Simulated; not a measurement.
An elastic tensor (GPa, Voigt order, standard axes) from LDA in a plane-wave PAW code:

|  | 1 | 2 | 3 | 4 | 5 | 6 |
|---|---|---|---|---|---|---|
| 1 | 137 | 65.6 | 51.0 | 0.0 | 0.0 | 0.0 |
| 2 | 65.6 | 137 | 51.0 | 0.0 | 0.0 | 0.0 |
| 3 | 51.0 | 51.0 | 164 | 0.0 | 0.0 | 0.0 |
| 4 | 0.0 | 0.0 | 0.0 | 30.5 | 0.0 | 0.0 |
| 5 | 0.0 | 0.0 | 0.0 | 0.0 | 30.5 | 0.0 |
| 6 | 0.0 | 0.0 | 0.0 | 0.0 | 0.0 | 35.9 |

Question: Pick the material that matches.
A) WS2, P6_3/mmc (W on 2c, S on 4f)
B) BP, wurtzite
C) MoS2, P6_3/mmc (Mo on 2b, S on 4f)
D) ZnS, wurtzite

Answer: D, ZnS, wurtzite

Space group P6_3mc (wurtzite). Symmetry was held in the LDA relaxation.

Potentials: the earlier of the program's two PAW sets. The files were generated under PBE; for other functionals the program regenerates the frozen cores, and for LDA and PBEsol the local potential too.
